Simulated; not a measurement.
Input and command of a calculation (plane waves; scalar-relativistic PAW potentials unless the input names others):

```yaml
crystal:
  lattice:
    - [-1.4919966301, 1.4919966301, 6.7745458169]
    - [1.4919966301, -1.4919966301, 6.7745458169]
    - [1.4919966301, 1.4919966301, -6.7745458169]
  atoms:
    - { symbol: Ta, position: [0.0, 0.0, 0.0] }
    - { symbol: Hg, position: [0.6597959725, 0.6597959725, 0.0] }
    - { symbol: Hg, position: [0.3402040275, 0.3402040275, 0.0] }
basis:
  ecutwfc: 420
kpoints:
  mp_grid: { grid: [22, 22, 22] }
hamiltonian:
  xc: pbe
scf:
  occupations: { method: gaussian, width: 0.1 }
  mixing: { algorithm: anderson, beta: 0.005, ndim: 1 }
  max_iter: 60
output:
  forces: true
  eigenvalues: true
  stress: true
```

```bash
dft run input.yaml --threads 1 --pin off --max-ram 2560MiB --backend cpu --events-out ev --progress --plain --runs-dir out
```

Abridged log:
```
Basis set: ecut = 420 eV, 1131 PW (Γ), FFT grids on a1+a3, a2+a3, a3, exchange–correlation on 40×40×96 points (8 copies of the dense FFT grid, shifted against one another)
Bands: 32, of which v1, the nominal top of the filled ones, is band 27 counted from 1 (26 counted from 0)
Symmetry: 16 space group operations
k-points: 834 of 10648
SCF iter   1: F=—  HF=-37558.047754 eV  |F-HF|=—  |Δ(HF+E_count)|=         —  Δρ=4.20e-3  dr2=1.35e-2  ethr=1.77e-3  ⟨swp⟩=5.3  Hψ=92290  notcnv=0
SCF iter   2: F=—  HF=-37558.049718 eV  |F-HF|=—  |Δ(HF+E_count)|=   1.96e-3  Δρ=4.17e-3  dr2=1.34e-2  ethr=2.55e-5  ⟨swp⟩=2.0  Hψ=35190  notcnv=0
SCF iter   3: F=—  HF=-37558.049743 eV  |F-HF|=—  |Δ(HF+E_count)|=   2.55e-5  Δρ=4.16e-3  dr2=1.33e-2  ethr=2.52e-5  ⟨swp⟩=1.0  Hψ=25768  notcnv=0
SCF iter   4: F=—  HF=-37558.049720 eV  |F-HF|=—  |Δ(HF+E_count)|=   2.34e-5  Δρ=4.14e-3  dr2=1.32e-2  ethr=2.50e-5  ⟨swp⟩=1.0  Hψ=25768  notcnv=0
SCF iter   5: F=—  HF=-37558.049694 eV  |F-HF|=—  |Δ(HF+E_count)|=   2.64e-5  Δρ=4.12e-3  dr2=1.31e-2  ethr=2.48e-5  ⟨swp⟩=1.0  Hψ=25768  notcnv=0
SCF iter   6: F=—  HF=-37558.049667 eV  |F-HF|=—  |Δ(HF+E_count)|=   2.62e-5  Δρ=4.10e-3  dr2=1.30e-2  ethr=2.47e-5  ⟨swp⟩=1.0  Hψ=25768  notcnv=0
SCF iter   7: F=—  HF=-37558.049641 eV  |F-HF|=—  |Δ(HF+E_count)|=   2.68e-5  Δρ=4.08e-3  dr2=1.29e-2  ethr=2.45e-5  ⟨swp⟩=1.0  Hψ=25768  notcnv=0
SCF iter   8: F=—  HF=-37558.049615 eV  |F-HF|=—  |Δ(HF+E_count)|=   2.59e-5  Δρ=4.06e-3  dr2=1.28e-2  ethr=2.43e-5  ⟨swp⟩=1.0  Hψ=25768  notcnv=0
   ...
SCF iter  53: F=—  HF=-37558.048663 eV  |F-HF|=—  |Δ(HF+E_count)|=   1.75e-5  Δρ=3.28e-3  dr2=9.08e-3  ethr=1.73e-5  ⟨swp⟩=1.0  Hψ=25768  notcnv=0
SCF iter  54: F=—  HF=-37558.048646 eV  |F-HF|=—  |Δ(HF+E_count)|=   1.69e-5  Δρ=3.27e-3  dr2=9.02e-3  ethr=1.71e-5  ⟨swp⟩=1.0  Hψ=25768  notcnv=0
SCF iter  55: F=—  HF=-37558.048629 eV  |F-HF|=—  |Δ(HF+E_count)|=   1.71e-5  Δρ=3.25e-3  dr2=8.95e-3  ethr=1.70e-5  ⟨swp⟩=1.0  Hψ=25768  notcnv=0
SCF iter  56: F=—  HF=-37558.048613 eV  |F-HF|=—  |Δ(HF+E_count)|=   1.63e-5  Δρ=3.24e-3  dr2=8.89e-3  ethr=1.69e-5  ⟨swp⟩=1.0  Hψ=25768  notcnv=0
SCF iter  57: F=—  HF=-37558.048597 eV  |F-HF|=—  |Δ(HF+E_count)|=   1.63e-5  Δρ=3.22e-3  dr2=8.82e-3  ethr=1.68e-5  ⟨swp⟩=1.0  Hψ=25768  notcnv=0
SCF iter  58: F=—  HF=-37558.048687 eV  |F-HF|=—  |Δ(HF+E_count)|=   9.07e-5  Δρ=3.21e-3  dr2=8.76e-3  ethr=1.66e-5  ⟨swp⟩=3.7  Hψ=66246  notcnv=0
SCF iter  59: F=—  HF=-37558.048673 eV  |F-HF|=—  |Δ(HF+E_count)|=   1.46e-5  Δρ=3.19e-3  dr2=8.69e-3  ethr=1.65e-5  ⟨swp⟩=1.0  Hψ=55792  notcnv=0
SCF iter  60: F=—  HF=-37558.048672 eV  |F-HF|=—  |Δ(HF+E_count)|=   5.46e-7  Δρ=3.18e-3  dr2=8.63e-3  ethr=1.64e-5  ⟨swp⟩=1.0  Hψ=55802  notcnv=0
```

Question: What is wrong with this input?

Answer: The fault is mixing far too weak (scf.mixing: not typed → {"algorithm": "anderson", "beta": 0.005, "ndim": 1}, the first being the value of the sound run). Setting it back cures it. The log, from which this was withheld above, says: «Error: did not converge after 60 iterations: dr2 = 8.63e-3 (threshold 1.00e-7), under the density mixer `anderson`; raise `scf.max_iter`, which need not help a stalled SCF, or adjust the mixing (`scf.mixing`) or, under a smearing, its width (`scf.occupations.width`, in either direction: another width is another result); this SCF holds its density and magnetisation to the symmetry operations that it keeps …» The run stopped without converging. A reference run on usual settings, whose relaxation ended at this geometry, converged, and the end of its own relaxation has pressure 0.03 GPa, largest force 0.001 eV/Å, no gap on the mesh.

The run took 4.7 min on 1 thread of Arm Neoverse V1 (shared host), peak memory 1.1 GiB.